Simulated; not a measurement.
NbCuN2 in space group R-3m (No. 166; Nb on 3b, Cu on 3a, N on 6c), PBEsol in a plane-wave PAW code, all energies at zero smearing, with the estimated change up to a 700 eV cutoff added, with one set of potentials and settings (totals compare only within such a set). Cell of 4 atoms (1 Nb, 1 Cu, 2 N): -11843.231 eV.

| element | reference phase | E (eV/atom) |
|---|---|---|
| Nb | Im-3m, 1 atoms in the cell | -4495.4840 |
| Cu | Fm-3m, 1 atoms in the cell | -6588.7834 |
| N | Pa-3, 8 atoms in the cell | -378.4910 |

Formation energy per atom, worked out: (-11843.231 − 1×(-4495.4840) − 1×(-6588.7834) − 2×(-378.4910))/4 = -0.495 eV/atom (-48 kJ per mol of atoms), at 0 K, without zero-point energy or fitted corrections.

The start of the workflow was typed in or built on a structure type; neither database checked (COD, Materials Project) lists it. Its standing as an ambient phase is unchecked. The cell was relaxed with PBEsol under the symmetry of its start; of distortions, only those at the zone centre were tested. The workflow began spin-polarised and lost its moments. The references are the lowest solids computed at this level, not always the standard phases (solids in place of the gases).

Potentials: the earlier of the program's two PAW sets. The files were generated under PBE; for other functionals the program regenerates the frozen cores, and for LDA and PBEsol the local potential too.
